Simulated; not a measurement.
One crystal and one scan (energy over volume and axial ratio) at two levels, PBE (plane waves to 420 eV, PAW, scalar-relativistic) and r2SCAN (plane waves to 500 eV, PAW, scalar-relativistic), each from its own relaxed cell and on its own mesh. The cell shown is that of PBE.

MoP (WC type, space group P-6m2)

```xyz
2
Lattice="3.2408 0.0000 0.0000 -1.6204 2.8066 0.0000 0.0000 0.0000 3.1954" Properties=species:S:1:pos:R:3 pbc="T T T"
Mo     0.0000     0.0000     0.0000
P      1.6204     0.9355     1.5977
```

Two coordinates are scanned: the volume, and the ratio of the stretch along z (the conventional c axis) to the stretch across it. Atoms keep their fractional coordinates.

Energies are smeared free energies. MoP is run without spin polarisation. MoP was relaxed with its symmetry unable to fall. With partly filled bands, the response to shear is sensitive to the k mesh, so small differences along c/a are uncertain. Percentages come from the unrounded values.

Results of PBE:

- Lattice constant a (Å) = 3.241
- Lattice constant c (Å) = 3.195
- Relaxed volume (Å³/atom) = 14.53
- Modulus against c/a change at fixed volume, (3/4V)·∂²E/∂(ln c/a)² (fit, atoms clamped) (GPa) = 136

Task: Estimate the r2SCAN values.

Result: 
```tsv
quantity	r2SCAN	PBE − r2SCAN
Lattice constant a (Å)	3.235	+0.006 (+0.2 %)
Lattice constant c (Å)	3.182	+0.013 (+0.4 %)
Relaxed volume (Å³/atom)	14.42	+0.11 (+0.8 %)
Modulus against c/a change at fixed volume, (3/4V)·∂²E/∂(ln c/a)² (fit, atoms clamped) (GPa)	151	-15 (-10 %)
```

PBE gives the higher value for: lattice constant c; relaxed volume. PBE gives the lower value for: modulus against c/a change at fixed volume. They agree on: lattice constant a (within 0.2 %).

(Under strain, the slope of the energy per volume gives the stress and its curvature an elastic modulus.)
